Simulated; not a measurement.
An input:

Input:
```yaml
crystal:
  lattice:
    - [-2.9678429205, 3.6646671779, 3.2379351756]
    - [2.9678429205, -3.6646671779, 3.2379351756]
    - [2.9678429205, 3.6646671779, -3.2379351756]
  atoms:
    - { symbol: Bi, position: [0.8820905478, 0.1320905478, 0.75], spin: 0.0 }
    - { symbol: Fe, position: [0.0557730733, 0.5557730733, 0.5], spin: 3.66 }
    - { symbol: O, position: [0.2188230593, 0.4688230593, 0.75], spin: 0.0 }
    - { symbol: O, position: [0.7198681598, 0.4552825403, 0.7354143805], spin: -0.23 }
    - { symbol: O, position: [0.7198681598, 0.9844537793, 0.2645856195], spin: -0.23 }
    - { symbol: Bi, position: [0.3820905478, 0.1320905478, 0.25], spin: 0.0 }
    - { symbol: Fe, position: [0.5557730733, 0.5557730733, 0.0], spin: -3.66 }
    - { symbol: O, position: [0.7188230593, 0.4688230593, 0.25], spin: 0.0 }
    - { symbol: O, position: [0.2198681598, 0.4552825403, 0.2354143805], spin: 0.23 }
    - { symbol: O, position: [0.2198681598, 0.9844537793, 0.7645856195], spin: 0.23 }
kpoints:
  mp_grid: { grid: [6, 6, 6] }
  band_path:
    path:
      - [[0.0, 0.0, 0.0], [0.5, -0.5, 0.5], [0.4139656044, -0.4139656044, 0.5860343956]]  # Γ-X-F_0
      - [[-0.4139656044, 0.4139656044, 0.4139656044], [0.0, 0.0, 0.0], [0.4451673797, 0.4451673797, -0.4451673797]]  # Σ_0-Γ-Λ_0
      - [[0.5548326203, -0.4451673797, 0.4451673797], [0.5, -0.5, 0.5]]  # G_0-X
      - [[0.0, 0.0, 0.0], [0.0, 0.5, 0.0], [0.25, 0.25, 0.25], [0.5, 0.0, 0.0], [0.0, 0.0, 0.0], [0.0, 0.0, 0.5], [0.25, 0.25, 0.25]]  # Γ-R-W-S-Γ-T-W
      - [VBM, CBM]
    npoints: 10
basis: { xc_grid: 2 }
hamiltonian:
  xc: pbe
  pseudopotentials: { kind: paw }
magnetization: { spin_polarized: true }
scf:
  n_extra_bands: 25
  convergence: { dr2_threshold: 0.0000000001 }
  occupations: { method: gaussian, width: 0.02 }
checkpoint: { write: static.run }
output:
  forces: true
  stress: true
  eigenvalues: true
  cutoff_correction: 700 eV
  dos:
    e_range: [-15.0, 12.0]
    de: 0.05
    nscf_kmesh: { grid: [10, 10, 10] }
    projected: { site_lists: { cell: [Bi, Fe, O] } }
```

**Question.** How many symmetry operations and irreducible k-points will the run report?

**Answer.** 4 operations, 46 of 216 k-points.

**Question.** With a cutoff of 420 eV, how many plane waves at Γ?

**Answer.** 2747.

It took around 7 core-minutes (rough) on shared server cores.

Space group Amm2. The start of the workflow was typed in or built on a structure type; neither database checked (COD, Materials Project) lists it. It is not the phase usual at ambient conditions (space group No. 161). The cell was relaxed with PBE under the symmetry of its start, as lowered by the spin order; its stability against distortions is not shown here. Spin order of the final state: antiferromagnetic, chosen from 5 collinear starts compared on coarse meshes (ties went to the first, and starts can fall back to one state), not a proven ground state. No Hubbard U is applied. Point labels and valley counts follow the cell and symmetry of the run, lower than the named group. Scalar-relativistic: spin–orbit coupling is off unless named, which matters more the heavier the elements.

Potentials: the later of the program's two PAW sets.

The program is a plane-wave DFT code.
